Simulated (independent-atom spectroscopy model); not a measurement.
## X-ray reflectivity of BaTiO₃ / Si₃N₄ / CuO / PbS / InP

Calculated: specular X-ray reflectivity by Parratt recursion with Névot-Croce roughness and Henke factors; no beam divergence or background; θ is the grazing angle of incidence, not 2θ. Photon energy 8047.8 eV; layers from the top.

| layer | density (g/cm³) | thickness (nm) | roughness of its top (nm) |
| --- | --- | --- | --- |
| BaTiO₃ | 5.77 | 23.2 | 0.4 |
| Si₃N₄ | 2.93 | 23.3 | 0.57 |
| CuO | 6.07 | 5.24 | 0.66 |
| PbS | 6.97 | 2.03 | 0.45 |
| InP | 4.81 | substrate | 0.26 |

```
θ (°)  log₁₀ R
 0.07    -0.02
 0.09    -0.03
 0.11    -0.03
 0.13    -0.04
 0.15    -0.05
 0.17    -0.06
 0.19    -0.07
 0.21    -0.08
 0.23    -0.09
 0.25    -0.11
 0.27    -0.15
 0.29    -0.17
 0.31    -0.26
 0.33    -0.46
 0.35    -0.53
 0.37    -1.18
 0.39    -1.18
 0.41    -0.89
 0.43    -1.32
 0.45    -1.59
 0.47    -1.28
 0.49    -1.63
 0.51    -3.08
 0.53    -1.74
 0.55    -1.59
 0.57    -1.89
 0.59    -2.17
 0.61    -2.03
 0.63    -2.14
 0.65    -2.62
 0.67    -2.83
 0.69    -2.54
 0.71    -2.40
 0.73    -2.30
 0.75    -2.32
 0.77    -2.59
 0.79    -2.99
 0.81    -2.83
 0.83    -2.80
 0.85    -3.32
 0.87    -3.28
 0.89    -2.63
 0.91    -2.51
 0.93    -2.79
 0.95    -3.56
 0.97    -3.21
 0.99    -2.95
 1.01    -3.25
 1.03    -4.66
 1.05    -3.25
 1.07    -2.91
 1.09    -3.01
 1.11    -3.47
 1.13    -3.65
 1.15    -3.37
 1.17    -3.46
 1.19    -4.02
 1.21    -4.09
 1.23    -3.60
 1.25    -3.50
```

The reflectivity stays below one half from 0.33° on. Away from its ends the grid shows 11 minima deeper than 0.02 in log₁₀ R, and log₁₀ R is -3.5 at 1.25°.
